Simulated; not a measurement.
SnS:
```cif
data_S4Sn4
_chemical_formula_sum 'Sn4 S4'
_space_group_name_H-M_alt 'Pnma'
_space_group_IT_number 62
_space_group_name_Hall '-P 2ac 2n'
_cell_length_a 8.43506
_cell_length_b 3.90711
_cell_length_c 6.25970
_cell_angle_alpha 90.000
_cell_angle_beta 90.000
_cell_angle_gamma 90.000
loop_
_atom_site_label
_atom_site_type_symbol
_atom_site_symmetry_multiplicity
_atom_site_Wyckoff_symbol
_atom_site_fract_x
_atom_site_fract_y
_atom_site_fract_z
_atom_site_occupancy
Sn1 Sn 4 c 0.01410 0.75000 0.23623 1
S1 S 4 c 0.17466 0.25000 0.41597 1
```

Relaxed with r²SCAN. Plane-wave PAW r²SCAN gives a gap of 1.05 eV.

**Question.** What gap does HSE06 give on the same cell (PAW)?

**Answer.** 1.27 eV, 0.22 eV more. The hybrid was solved on a coarser mesh and at special points; the gap given is the minimum over both.

```csv
k,v1 r²SCAN,c1 r²SCAN,v1 HSE06,c1 HSE06
Γ,-0.32,1.81,?,?
X,-0.28,1.38,?,?
Z,-1.00,1.58,-1.07,1.85
U,-1.02,1.57,?,?
Y,-1.61,2.34,-1.72,2.67
S,-2.14,1.41,-2.31,1.67
T,-1.01,1.07,-1.07,1.29
R,-1.63,2.48,?,?
```

**Question.** Top valence (v1) and lowest conduction level (c1) in eV from each method's valence maximum (which need not be a listed point): supply the withheld HSE06 values.

**Answer.** 
- X, v1 HSE06: -0.32
- X, c1 HSE06: 1.61
- U, v1 HSE06: -1.10
- U, c1 HSE06: 1.84
- R, v1 HSE06: -1.77
- R, c1 HSE06: 2.78
- Γ, v1 HSE06: -0.37
- Γ, c1 HSE06: 2.04

Cost on shared cores: the r²SCAN run (SCF on a 4×7×5 mesh, then bands and DOS) roughly 6 core-minutes, the HSE06 run (SCF on 2×4×3, then a few points) very roughly 6 core-minutes; the tasks are unlike.

The r²SCAN relaxation kept the symmetry of its start. The volume moved by 53 % from the start of the relaxation. Scalar-relativistic: spin–orbit coupling is off unless named, which matters more the heavier the elements.

Potentials: the later of the program's two PAW sets.
